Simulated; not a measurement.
IrO₂:
```cif
data_Ir2O4
_chemical_formula_sum 'Ir2 O4'
_space_group_name_H-M_alt 'P42/mnm'
_space_group_IT_number 136
_space_group_name_Hall '-P 4n 2n'
_cell_length_a 4.52854
_cell_length_b 4.52854
_cell_length_c 3.18050
_cell_angle_alpha 90.000
_cell_angle_beta 90.000
_cell_angle_gamma 90.000
loop_
_atom_site_label
_atom_site_type_symbol
_atom_site_symmetry_multiplicity
_atom_site_Wyckoff_symbol
_atom_site_fract_x
_atom_site_fract_y
_atom_site_fract_z
_atom_site_occupancy
Ir1 Ir 2 a 0.00000 0.00000 0.00000 1
O1 O 4 f 0.30855 0.30855 0.00000 1
```

Relaxed at zero pressure with DFT-PBE with PAW potentials.

### Question
The volume is raised by 3 % and shape and atoms relax at that volume. What pressure results, and how do the axes share the change?

### Answer
-7.2 GPa; a 1.2 %, b 1.2 %, c 0.5 %; the energy rises by 8 meV/atom.

### Question
Give the new structure.

### Answer

Space group P4₂/mnm (No. 136); a = b = 4.5838 Å, c = 3.1974 Å, α = β = γ = 90.00°

| atom | site | symmetry | x | y | z |
|---|---|---|---|---|---|
| Ir | 2a | m.mm | 0.0000 | 0.0000 | 0.0000 |
| O | 4f | m.2m | 0.3084 | 0.3084 | 0.0000 |

The phase is kept; no other phase was compared at this pressure.

Space group P4_2/mnm (rutile). The PBE relaxation kept the symmetry of its start. The run is not spin-polarised. Scalar-relativistic: spin–orbit coupling is off unless named, which matters more the heavier the elements.

Potentials: the later of the program's two PAW sets.
